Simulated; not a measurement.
Input:

```yaml
crystal:
  lattice:
    - [0.00000, 4.70077, 4.70077]
    - [4.70077, 0.00000, 4.70077]
    - [4.70077, 4.70077, 0.00000]
  atoms:
    - { symbol: Sr, position: [0.50000, 0.50000, 0.50000] }
    - { symbol: Sr, position: [0.75000, 0.75000, 0.75000] }
```

**Question.** Reduce this cell to its standard setting and name the space group.

**Answer.** Cubic, point group m-3m, Pearson symbol cF8, diamond structure; the primitive cell holds 2 atoms. Sites, in one of the equivalent choices of origin:

Space group Fd-3m, origin choice 1 (No. 227); a = b = c = 9.4015 Å, α = β = γ = 90.00°

| atom | site | symmetry | x | y | z |
|---|---|---|---|---|---|
| Sr | 8a | -43m | 0.0000 | 0.0000 | 0.0000 |

Cell and atoms are relaxed ones (PBEsol, not spin-polarised, no dispersion term). The cell is a decorated prototype, which may or may not be a known phase. Worked out with spglib and pymatgen to 0.01 Å.
